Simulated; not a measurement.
Input file for the program:

Input:
```yaml
crystal:
  lattice:
    - [3.5432603587, 0.0, 0.0]
    - [-1.7716301793, 3.0685534829, 0.0]
    - [0.0, 0.0, 5.5045310427]
  atoms:
    - { symbol: Y, position: [0.3333333333, 0.6666666667, 0.75] }
    - { symbol: Y, position: [0.6666666667, 0.3333333333, 0.25] }
kpoints:
  mp_grid: { grid: [13, 13, 8] }
  band_path:
    path:
      - [[0.0, 0.0, 0.0], [0.5, 0.0, 0.0], [0.3333333333, 0.3333333333, 0.0], [0.0, 0.0, 0.0], [0.0, 0.0, 0.5], [0.5, 0.0, 0.5], [0.3333333333, 0.3333333333, 0.5], [0.0, 0.0, 0.5]]  # Γ-M-K-Γ-A-L-H-A
      - [[0.5, 0.0, 0.5], [0.5, 0.0, 0.0]]  # L-M
      - [[0.3333333333, 0.3333333333, 0.5], [0.3333333333, 0.3333333333, 0.0]]  # H-K
    npoints: 12
basis: { xc_grid: 2 }
hamiltonian:
  xc: lda
  pseudopotentials: { kind: paw }
scf:
  n_extra_bands: 8
  convergence: { dr2_threshold: 0.0000000001 }
  occupations: { method: gaussian, width: 0.1 }
checkpoint: { write: metal.run }
output:
  forces: true
  stress: true
  eigenvalues: true
  cutoff_correction: 700 eV
  dos:
    e_range: [-15.0, 12.0]
    de: 0.05
    nscf_kmesh: { grid: [20, 20, 11] }
    projected: { site_lists: { cell: [Y] } }
```

Output (shortened):

```
Pseudopotential: Y, paw, valence charge 11
Functional definition: SPW92
Crystal: 2 atoms, lattice volume = 59.849 Å³
Basis set: ecut = 420 eV, 1153 PW (Γ), exchange–correlation on 48×48×80 points (8 copies of the dense FFT grid, shifted against one another)
Bands: 19, of which v1, the nominal top of the filled ones, is band 11 counted from 1 (10 counted from 0)
Symmetry: 24 space group operations
Space group: P63/mmc (ITA 194), of the structure as read, at distance tolerance 3.9e-5 Å
k-points: 105 of 1352
SCF iter   1: F=—  HF=-7491.125475 eV  |F-HF|=—  |Δ(HF+E_count)|=         —  Δρ=5.25e-3  dr2=4.89e-3  ethr=1.77e-3  ⟨swp⟩=5.2  Hψ=8726  notcnv=0
preconditioner: auto → Kerker (q_TF=auto, 2.309 Å⁻¹)
SCF iter   2: F=—  HF=-7491.124417 eV  |F-HF|=—  |Δ(HF+E_count)|=   1.06e-3  Δρ=2.79e-3  dr2=1.57e-3  ethr=2.22e-5  ⟨swp⟩=2.2  Hψ=3357  notcnv=0
SCF iter   3: F=—  HF=-7491.124197 eV  |F-HF|=—  |Δ(HF+E_count)|=   2.20e-4  Δρ=2.98e-4  dr2=4.33e-5  ethr=7.12e-6  ⟨swp⟩=3.0  Hψ=2926  notcnv=0
SCF iter   4: F=—  HF=-7491.124191 eV  |F-HF|=—  |Δ(HF+E_count)|=   6.04e-6  Δρ=1.06e-4  dr2=6.75e-6  ethr=1.97e-7  ⟨swp⟩=2.0  Hψ=2721  notcnv=0
SCF iter   5: F=—  HF=-7491.124190 eV  |F-HF|=—  |Δ(HF+E_count)|=   5.23e-7  Δρ=1.96e-5  dr2=2.88e-7  ethr=3.07e-8  ⟨swp⟩=2.4  Hψ=2669  notcnv=0
SCF iter   6: F=—  HF=-7491.124190 eV  |F-HF|=—  |Δ(HF+E_count)|=   6.48e-7  Δρ=6.59e-6  dr2=2.39e-8  ethr=1.31e-9  ⟨swp⟩=1.9  Hψ=2022  notcnv=0
SCF iter   7: F=—  HF=-7491.124190 eV  |F-HF|=—  |Δ(HF+E_count)|=   9.94e-9  Δρ=1.35e-6  dr2=8.93e-10  ethr=1.09e-10  ⟨swp⟩=2.3  Hψ=2806  notcnv=0
SCF iter   8: F=-7491.124190 eV  HF=-7491.124190 eV  |F-HF|=1.46e-11  |Δ(HF+E_count)|=  4.00e-10  Δρ=1.90e-7  dr2=2.03e-11  ethr=1.00e-12  ⟨swp⟩=7.2  Hψ=7565  notcnv=0
SCF 1 converged in 8 iterations: F = -7491.124190 eV  dr2 = 2.03e-11
NSCF: frozen V_eff on 111 k-points
NSCF: frozen V_eff on 264 k-points
SCF converged after 8 iterations
Free energy (F): -7491.124190 eV
Harris-Foulkes:  -7491.124190 eV  (|F-HF|=1.46e-11)
Internal energy: -7491.108468 eV  (E = F + TS)
E sigma→0 (E₀):  -7491.116329 eV
Entropy (-TS):   -0.015722 eV (-7.861 meV/atom)
Estimated correction to a cutoff of 700 eV: -0.000463 eV
Fermi energy:    10.169748 eV
--- Per-component energies (eV) ---
  E_band       = -220.809197
  E_kinetic    = 612.717831
  E_local      = -1169.554022  (includes V_loc(G=0)·N_el)
  E_nonlocal   = 108.897446
  E_hartree    = 368.951888
  E_xc         = -343.489510
  E_vxc        = -397.179537  (∫ρ·V_xc dr)
  E_paw        = -5448.982027  (= ΣΔE_a)
  E_vpaw       = -113.594540  (= ΣTr[D̂ρ^β])
  E_aug_tail   = 0.000003  (compensation charges beyond the density's cutoff)
  E_ewald      = -1620.309249
  E_core_change = 0.659172  (= ΣΔE_core)
  E_smearing   = -0.015722  (= −TS)
  E_closure    =  0.000000  (closes the sum)
  Σ components = -7491.124190   (vs F -7491.124190, Δ=0.00e0)
  [band-id]    e_kinetic+e_local+e_nonlocal+2·e_hartree+e_vxc+e_vpaw+e_augmentation_tail = -220.809044   (vs E_band -220.809197, Δ=1.53e-4)
--- Forces (eV/Å), atoms counted from 1 ---
  atom   1  Y      0.00000000     0.00000000     0.00000000
  atom   2  Y      0.00000000     0.00000000     0.00000000
  max |Σ_I F_I| component: 4.63e-18 eV/Å
--- Stress (GPa, compression-positive) ---
        0.002641       0.000000       0.000000
        0.000000       0.002641       0.000000
        0.000000       0.000000       0.002513
  P = ⅓ Tr σ = 0.0026 GPa (0.026 kbar)
--- Band table (eV; the first three rows and the last of 105) ---
  k-point 0: bands = ["-32.1577", "-32.0417", "-12.6260", "-11.9709", "-11.9709", "-11.8440", "-11.8440", "-11.7892", "5.3928", "8.1677", "11.5022", "11.9272", "11.9272", "12.3590", "12.6238", "12.6238", "13.0407", "13.0407", "15.2326"]
  k-point 1: bands = ["-32.1534", "-32.0462", "-12.5963", "-11.9661", "-11.9661", "-11.8489", "-11.8489", "-11.8235", "5.5083", "8.1242", "11.3515", "11.8538", "11.8538", "12.2474", "12.5183", "12.5183", "13.2425", "13.2425", "15.2980"]
  k-point 2: bands = ["-32.1410", "-32.0589", "-12.5110", "-11.9525", "-11.9525", "-11.9201", "-11.8627", "-11.8627", "5.8412", "7.9411", "11.0824", "11.7509", "11.7509", "11.9459", "12.2756", "12.2756", "13.7154", "13.7154", "15.3725"]
  k-point 104: bands = ["-32.0420", "-32.0420", "-12.4614", "-12.4614", "-12.2424", "-12.2424", "-11.9287", "-11.9287", "9.4562", "9.4562", "10.0135", "10.0135", "10.7184", "10.7184", "13.0345", "13.0345", "15.0960", "15.0960", "17.5169"]
```

Cost: about 16 core-seconds (a rough figure) on shared cores.

Space group P6_3/mmc (hcp (Mg type)). The cell was relaxed with LDA under the symmetry of its start. The run is not spin-polarised. Scalar-relativistic: spin–orbit coupling is off unless named, which matters more the heavier the elements.

Potentials: the later of the program's two PAW sets.

The program is a plane-wave DFT code.
